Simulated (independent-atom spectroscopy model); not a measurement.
Calculated for a thin film: kinematic factor at the mean atomic weight, Rutherford cross section in the laboratory frame with L'Ecuyer screening, area = atoms × cross section. Energy loss, isotope splitting and nuclear resonances are left out, resolution is ideal, and atoms about as light as the ion give no peak. Conditions: 1 MeV ⁴He ions, scattering angle 170°.

Q: Which composition gives this spectrum?

```csv
energy (keV),relative intensity
362,6.5
834,55.0
896,68.0
916,100.0
```

In this model the signal per atom, relative to the largest, is 0.0109 for the peak at 362, 0.275 for the peak at 834, 0.680 for the peak at 896, 1.00 for the peak at 916.

A. Sr₂NdTaO₄
B. Sr₂NdTaO₆
C. Sr₂NdTa₃O₆
D. Sr₂NdTa₂O₆

A: B. Assignments: 362 O, 834 Sr, 896 Nd, 916 Ta. Intensity over signal per atom gives O 6.5/0.0109 ≈ 600, Sr 55.0/0.275 ≈ 200, Nd 68.0/0.680 ≈ 100, Ta 100.0/1.00 ≈ 100, in the ratio 6 : 2 : 1 : 1.
